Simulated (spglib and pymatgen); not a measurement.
Space group P6₃/mmc (No. 194); a = 5.2463 Å, b = 5.2463 Å, c = 4.2096 Å, α = 90.00°, β = 90.00°, γ = 120.00°

| atom | site | symmetry | x | y | z |
|---|---|---|---|---|---|
| Ni | 6h | mm2 | 0.3189 | 0.1595 | 0.2500 |
| Sn | 2c | -6m2 | 0.3333 | 0.6667 | 0.2500 |

The cell is strained by +2 % along [001]; perpendicular directions and fractional coordinates are kept.

Question: What space group results, and how do the sites split?

Answer: Hexagonal, point group 6/mmm (order 24, from 24), Pearson symbol hP8. Geometry alone; nothing is said of energy. Sites in one of the equivalent settings:

Space group P6₃/mmc (No. 194); a = b = 5.2463 Å, c = 4.2938 Å, α = β = 90.00°, γ = 120.00°

```tsv
atom	site	symmetry	x	y	z
Ni	6h	mm2	0.3189	0.1595	0.2500
Sn	2c	-6m2	0.3333	0.6667	0.2500
```

The structure is the DFT-relaxed one (GGA, GGA+U or r2SCAN) of Materials Project entry mp-20112. (spglib and pymatgen; tolerance 0.01 Å.)
